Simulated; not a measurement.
Input:

Input:
```yaml
crystal:
  lattice:
    - [4.26084187, 0.0, 0.0]
    - [-2.130420935, 3.6899973009, 0.0]
    - [0.0, 0.0, 4.9]
  atoms:
    - { symbol: C, position: [0.333333, 0.333333, 0.0] }
    - { symbol: C, position: [0.333333, 0.0, 0.0] }
    - { symbol: C, position: [0.666667, 0.0, 0.0] }
    - { symbol: C, position: [0.666667, 0.666667, 0.0] }
    - { symbol: C, position: [0.0, 0.666667, 0.0] }
    - { symbol: C, position: [0.0, 0.333333, 0.0] }
    - { symbol: Cu, position: [0.0, 0.0, 0.5] }
kpoints:
  mp_grid: { grid: [7, 7, 5] }
hamiltonian:
  xc: r2scan
  dispersion: d4
  pseudopotentials: { paw: { folder: ./paw }, kind: paw }
scf:
  occupations: { method: gaussian, width: 0.05 }
relax:
  f_tol: 0.02
  max_steps: 150
  cell: {}
output: { eigenvalues: true }
```

Output (shortened):

```
Pseudopotential: C, paw, valence charge 4
Pseudopotential: Cu, paw, valence charge 19
Functional definition: r2SCAN
Crystal: 7 atoms, lattice volume = 77.040 Å³
Basis set: ecut = 500 eV, 1943 PW (Γ), exchange–correlation on 128×128×144 points (64 copies of the dense FFT grid, shifted against one another)
Bands: 29, of which v1, the nominal top of the filled ones, is band 22 counted from 1 (21 counted from 0)
Symmetry: 24 space group operations
Space group: P6/mmm (ITA 191), of the structure as read, at distance tolerance 4.3e-5 Å
k-points: 24 of 245
SCF 1 converged in 11 iterations: F = -8138.609273 eV  dr2 = 9.63e-8
relax step   1: F+E_penalty+E_count = -8138.60927337 eV  Δ(F+E_penalty+E_count) = +0.000e0 eV  max|allowed force component| = 1.156e-1 eV/Å  Δτ_max = 0.0000 Å  P = -1.641 GPa  Ω = 77.040 Å³  (11 SCF iters, dr2 threshold 1.00e-7 eV, accepted)
Crystal: 7 atoms, lattice volume = 74.922 Å³
Basis set: ecut = 500 eV, 1895 PW (Γ), exchange–correlation on 128×128×144 points (64 copies of the dense FFT grid, shifted against one another)
WARN: dispersion: an atom stands within reach of a switch of its C6 between two reference coordination numbers of its element …
SCF 2 converged in 7 iterations: F = -8138.633981 eV  dr2 = 5.87e-7
relax step   2: F+E_penalty+E_count = -8138.63398076 eV  Δ(F+E_penalty+E_count) = -2.471e-2 eV  max|allowed force component| = 1.012e-1 eV/Å  Δτ_max = 0.0007 Å  P = -0.018 GPa  Ω = 74.922 Å³  energy of the carried Pulay correction = +7.200e-4 eV  (7 SCF …
Crystal: 7 atoms, lattice volume = 71.297 Å³
Basis set: ecut = 500 eV, 1823 PW (Γ), exchange–correlation on 128×128×144 points (64 copies of the dense FFT grid, shifted against one another)
WARN: dispersion: an atom stands within reach of a switch of its C6 between two reference coordination numbers of its element …
SCF 3 converged in 7 iterations: F = -8138.610991 eV  dr2 = 5.61e-7
relax step   3: F+E_penalty+E_count = -8138.61099104 eV  Δ(F+E_penalty+E_count) = +2.299e-2 eV  max|allowed force component| = 3.485e-2 eV/Å  Δτ_max = 0.0017 Å  P = +1.091 GPa  Ω = 71.297 Å³  energy of the carried Pulay correction = +2.000e-3 eV  (7 SCF …
Crystal: 7 atoms, lattice volume = 73.299 Å³
Basis set: ecut = 500 eV, 1871 PW (Γ), exchange–correlation on 128×128×144 points (64 copies of the dense FFT grid, shifted against one another)
WARN: dispersion: an atom stands within reach of a switch of its C6 between two reference coordination numbers of its element …
SCF 4 converged in 10 iterations: F = -8138.633396 eV  dr2 = 7.38e-12
relax step   4: F+E_penalty+E_count = -8138.63339613 eV  Δ(F+E_penalty+E_count) = +5.846e-4 eV  max|allowed force component| = 1.211e-1 eV/Å  Δτ_max = 0.0013 Å  P = +1.853 GPa  Ω = 73.299 Å³  energy of the carried Pulay correction = +1.285e-3 eV  (10 SCF …
Crystal: 7 atoms, lattice volume = 74.382 Å³
WARN: dispersion: an atom stands within reach of a switch of its C6 between two reference coordination numbers of its element …
SCF 5 converged in 10 iterations: F = -8138.640154 eV  dr2 = 4.01e-12
relax step   5: F+E_penalty+E_count = -8138.64015406 eV  Δ(F+E_penalty+E_count) = -6.173e-3 eV  max|allowed force component| = 2.751e-2 eV/Å  Δτ_max = 0.0013 Å  P = +0.021 GPa  Ω = 74.382 Å³  energy of the carried Pulay correction = +9.065e-4 eV  (10 SCF iters, accepted)
Crystal: 7 atoms, lattice volume = 74.080 Å³
WARN: dispersion: an atom stands within reach of a switch of its C6 between two reference coordination numbers of its element …
SCF 6 converged in 6 iterations: F = -8138.640685 eV  dr2 = 5.17e-7
relax step   6: F+E_penalty+E_count = -8138.64068466 eV  Δ(F+E_penalty+E_count) = -5.306e-4 eV  max|allowed force component| = 7.875e-3 eV/Å  Δτ_max = 0.0006 Å  P = +0.101 GPa  Ω = 74.080 Å³  energy of the carried Pulay correction = +1.012e-3 eV  (6 SCF …
Crystal: 7 atoms, lattice volume = 74.204 Å³
WARN: dispersion: an atom stands within reach of a switch of its C6 between two reference coordination numbers of its element …
SCF 7 converged in 6 iterations: F = -8138.640892 eV  dr2 = 5.68e-8
relax step   7: F+E_penalty+E_count = -8138.64089192 eV  Δ(F+E_penalty+E_count) = -2.073e-4 eV  max|allowed force component| = 1.316e-3 eV/Å  Δτ_max = 0.0001 Å  P = +0.004 GPa  Ω = 74.204 Å³  energy of the carried Pulay correction = +9.685e-4 eV  (6 SCF …
Crystal: 7 atoms, lattice volume = 74.204 Å³
WARN: dispersion: an atom stands within reach of a switch of its C6 between two reference coordination numbers of its element …
SCF 8 converged in 7 iterations: F = -8138.640049 eV  dr2 = 1.65e-11
relax step   8: F+E_penalty+E_count = -8138.64004918 eV  Δ(F+E_penalty+E_count) = +8.427e-4 eV  max|allowed force component| = 1.365e-3 eV/Å  Δτ_max = 0.0000 Å  P = +0.003 GPa  Ω = 74.204 Å³  stress off target by 4.66e-3 GPa  SCF on the basis re-selected at …
dispersion: the relaxed geometry stands within reach of a switch of an atom's C6, across which e_disp changes (each atom's share, over what another start of …
SCF converged after 7 iterations
Free energy (F): -8138.640049 eV
Harris-Foulkes:  -8138.640049 eV  (|F-HF|=3.64e-12)
Internal energy: -8138.635098 eV  (E = F + TS)
E sigma→0 (E₀):  -8138.637574 eV
Entropy (-TS):   -0.004951 eV (-0.707 meV/atom)
Fermi energy:    8.100029 eV
--- Per-component energies (eV) ---
  E_band       = -602.006663
  E_kinetic    = 790.340779
  E_local      = -7034.612773  (includes V_loc(G=0)·N_el)
  E_nonlocal   = 1058.995846
  E_hartree    = 2943.523377
  E_xc         = -335.492279
  E_vxc        = -466.290250  (∫ρ·V_xc dr)
  E_paw        = -2457.978825  (= ΣΔE_a)
  E_vpaw       = -863.710148  (= ΣTr[D̂ρ^β])
  E_aug_tail   = 0.000427  (compensation charges beyond the density's cutoff)
  E_vtau       = 26.222747  (kinetic-family band-sum trace: ∫τ·v_τ [+ j·A + Jᵃ·Aᵃ] dr)
  E_ewald      = -3102.313872
  E_disp       = -0.648029  (pairwise vdW)
  E_core_change = -0.449750  (= ΣΔE_core)
  E_smearing   = -0.004951  (= −TS)
  E_closure    = 0.000000  (closes the sum)
  Σ components = -8138.640049   (vs F -8138.640049, Δ=0.00e0)
--- Forces (eV/Å), atoms counted from 1 ---
  atom   1  C      0.00068252     0.00118216     0.00000000
  atom   2  C      0.00136504     0.00000000     0.00000000
  atom   3  C     -0.00136504     0.00000000     0.00000000
  atom   4  C     -0.00068252    -0.00118216     0.00000000
  atom   5  C      0.00068252    -0.00118216     0.00000000
  atom   6  C     -0.00068252     0.00118216     0.00000000
  atom   7  Cu     0.00000000     0.00000000     0.00000000
  max |Σ_I F_I| component: 1.85e-17 eV/Å
--- Stress (GPa, compression-positive) ---
        0.004664       0.000000       0.000000
        0.000000       0.004664       0.000000
        0.000000       0.000000       0.000564
  P = ⅓ Tr σ = 0.0033 GPa (0.033 kbar)
--- Band table (eV; the first three rows and the last of 24) ---
  k-point 0: bands = ["-107.6935", "-63.5800", "-63.5800", "-63.5704", "-13.9220", "-6.6274", "-6.6274", "-6.5616", "-6.5616", "-4.3199", "-4.1505", "-1.3773", "3.7016", "3.7016", "4.9724", "4.9724", "5.4745", "5.7452", "5.7452", "6.4073", "6.8870", "6.8870", …
  k-point 1: bands = ["-107.6935", "-63.5800", "-63.5800", "-63.5704", "-13.9131", "-6.6284", "-6.6284", "-6.5583", "-6.5583", "-4.3082", "-4.1485", "-1.5748", "3.7038", "3.7038", "5.1501", "5.1501", "5.5521", "5.6153", "5.6153", "6.9869", "6.9869", "7.0003", …
  k-point 2: bands = ["-107.6935", "-63.5800", "-63.5800", "-63.5704", "-13.8986", "-6.6301", "-6.6301", "-6.5529", "-6.5529", "-4.2886", "-4.1453", "-1.8612", "3.7076", "3.7076", "5.4398", "5.4398", "5.5458", "5.6275", "5.6275", "6.5929", "6.5929", "7.1137", …
  k-point 23: bands = ["-107.6935", "-63.5800", "-63.5800", "-63.5704", "-11.8801", "-10.7586", "-10.6943", "-4.0066", "-4.0014", "-2.0279", "0.3799", "0.4547", "0.4992", "1.2004", "1.7687", "2.0563", "5.7127", "5.7256", "5.8196", "5.8467", "5.8478", …
--- Relaxed structure (7 steps of the walk, 5 accepted, 1 SCFs on fresh bases) ---
  F+E_penalty+E_count = -8138.64004918 eV   max|allowed force component| = 1.365e-3 eV/Å   (the final SCF, on the basis selected at the relaxed cell)
  cell:  # Å, volume = 74.2038 Å³
    - [4.264897077766508, 0.0, 0.0]
    - [-2.132448538883254, 3.6935092138718124, 0.0]
    - [0.0, 0.0, 4.7106250505283995]
  atoms:
    - { symbol: C, position: [0.3339448538168809, 0.33394485381688094, 0.0] }
    - { symbol: C, position: [0.3339448538168809, 0.0, 0.0] }
    - { symbol: C, position: [0.666055146183119, 0.0, 0.0] }
    - { symbol: C, position: [0.666055146183119, 0.6660551461831189, 0.0] }
    - { symbol: C, position: [-5.551115123125783e-17, 0.6660551461831189, 0.0] }
    - { symbol: C, position: [2.7755575615628914e-17, 0.33394485381688094, 0.0] }
    - { symbol: Cu, position: [0.0, 0.0, 0.49999999999999994] }
```

Cost: roughly 80 core-seconds on shared cores.

The start of the workflow was typed in or built on a structure type; neither database checked (COD, Materials Project) lists it. Whether it is the stable phase at ambient conditions was not checked. The cell was relaxed with r²SCAN+D4 under the symmetry of its start; its stability against distortions is not shown here. The run is not spin-polarised. Its formation energy is positive at this level, so the cell may be metastable or incomplete.

Potentials: the earlier of the program's two PAW sets. The files were generated under PBE; for other functionals the program regenerates the frozen cores, and for LDA and PBEsol the local potential too.

The program is a plane-wave DFT code.
